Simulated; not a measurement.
C structure problem

Space group P6₂22 (No. 180); a = 2.592 Å, b = 2.592 Å, c = 2.783 Å, α = 90.00°, β = 90.00°, γ = 120.00°

```tsv
atom	site	symmetry	x	y	z
C	3c	222	0.5000	0.0000	0.0000
```

Question: List the strongest reflections for Mo Kα radiation (λ = 0.71073 Å).

Answer: Simulated powder pattern, Mo Kα, λ = 0.71073 Å (kinematic, ideal powder, no thermal factors, no anomalous dispersion; the 30 strongest lines at most, above 1 %, up to 2θ = 45°):

```tsv
2θ (°)	I/Imax (%)	hkl
18.22	33	(1 0 -1 0)
23.47	100	(1 0 -1 1)
31.82	3.9	(1 1 -2 0)
34.97	22	(1 0 -1 2)
35.21	21	(1 1 -2 1)
36.91	21	(2 0 -2 0)
44.01	10	(1 1 -2 2)
```

Cell and atoms are relaxed ones (PBEsol, not spin-polarised, no dispersion term). This is a model phase: the elements were set into a structure type, and it need not exist. By spglib and pymatgen, symprec 0.01 Å.
